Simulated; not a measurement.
Question: Each is relaxed and computed with plane-wave PAW r²SCAN. Which is the only one with a gap?
A. ZnS, NiAs type
B. EuZn2Sb2, P-3m1 (Eu on 1a, Zn on 2d, Sb on 2d)
C. ZrC, anti-NiAs type (C on the Ni site, Zr on the As site)
D. VP, NiAs type

Answer: A, ZnS, NiAs type. ZnS: gap 0.82 eV (indirect); EuZn2Sb2: metal; ZrC: metal; VP: metal. Caveat: open 4f shells can settle in a state that is not the lowest. Spin orders computed, not proven ground states: EuZn2Sb2, P-3m1 (Eu on 1a, Zn on 2d, Sb on 2d) ferromagnetic. Typed or built starts, not in the databases checked: ZnS, NiAs type. Not the usual ambient phase: ZnS, NiAs type; ZrC, anti-NiAs type. Standing as an ambient phase not checked: EuZn2Sb2, P-3m1 (Eu on 1a, Zn on 2d, Sb on 2d); VP, NiAs type. All cells were relaxed under the symmetry of their starts (and spin orders); stability against distortions was not tested throughout. Rows with no word on spin ran without spin polarisation. No Hubbard U is applied. Spin–orbit coupling is left out wherever it is not named.

Potentials: the later of the program's two PAW sets.
